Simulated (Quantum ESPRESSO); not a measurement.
## Electric field gradients in CsGeBr3

```
CELL_PARAMETERS angstrom
      5.53333     0.00000     0.00000
      0.00000     5.53333     0.00000
      0.00000     0.00000     5.53333
ATOMIC_POSITIONS crystal
  Cs 0.00000 0.00000 0.00000
  Ge 0.50000 0.50000 0.50000
  Br 0.50000 0.50000 0.00000
  Br 0.00000 0.50000 0.50000
  Br 0.50000 0.00000 0.50000
```
The geometry is a computed Materials Project entry, not a measured one. It is CsGeBr3 in Pm-3m; whether this form has been observed was not checked. Stability against distortions was not tested.

Computed: field gradients by the PAW reconstruction of the field gradient on a scalar-relativistic PBE ground state (a modified build of Quantum ESPRESSO, JTH datasets), 20 Ha, k-mesh 4×4×4 through Γ.

```
site                site symmetry  Vzz (10²¹ V/m²)   η_Q  ∣C_Q∣ (MHz)
------------------  -------------  ---------------  ----  -----------
Cs (atom 1)                  m-3m                0     –    0 (¹³³Cs)
Ge (atom 2)                  m-3m                0     –     0 (⁷³Ge)
Br (atoms 3, 4, 5)          4/mmm            27.35  0.00   207 (⁷⁹Br)
```

Quadrupole moments taken as inputs (sizes, barn, from the tables of PySCF and pymatgen): ¹³³Cs 0.00343, ⁷³Ge 0.196, ⁷⁹Br 0.313.

Principal values are ordered |Vxx| ≤ |Vyy| ≤ |Vzz|, η = (Vxx − Vyy)/Vzz, and C_Q = eQVzz/h is given by its size. Cores are frozen. Against all-electron runs on small test molecules, this scheme's |Vzz| missed by −5 % on Br. The structure is static (0 K, no zero-point motion).
